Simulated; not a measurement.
A starting guess for B:

```xyz
6
Lattice="4.1384 0.0000 0.0000 0.0000 4.1384 0.0000 0.0000 0.0000 4.1384" Properties=species:S:1:pos:R:3 pbc="T T T"
B      0.8346     2.0692     2.0692
B      3.3038     2.0692     2.0692
B      2.0692     0.8346     2.0692
B      2.0692     3.3038     2.0692
B      2.0692     2.0692     0.8346
B      2.0692     2.0692     3.3038
```

### Question
What pressure and largest force component does PBE (plane waves, PAW) find here?

### Answer
2.9 GPa and 1.67 eV/Å.

### Question
Cell and atoms are relaxed under the start's symmetry. What changes?

### Answer
The volume grows by 1.3 % and the energy changes by -23 meV/atom; space group Pm-3m. Structure at the end of this first relaxation, on a coarse k-mesh:
```xyz
6
Lattice="4.1559 0.0000 0.0000 0.0000 4.1559 0.0000 0.0000 0.0000 4.1559" Properties=species:S:1:pos:R:3 pbc="T T T"
B      0.8124     2.0780     2.0780
B      3.3435     2.0780     2.0780
B      2.0780     0.8124     2.0780
B      2.0780     3.3435     2.0780
B      2.0780     2.0780     0.8124
B      2.0780     2.0780     3.3435
```

The start of the workflow was typed in or built on a structure type; neither database checked (COD, Materials Project) lists it. It is not the phase usual at ambient conditions (space group No. 166). Symmetry was held in the PBE relaxation; its stability against distortions is not shown here.

Potentials: the earlier of the program's two PAW sets.
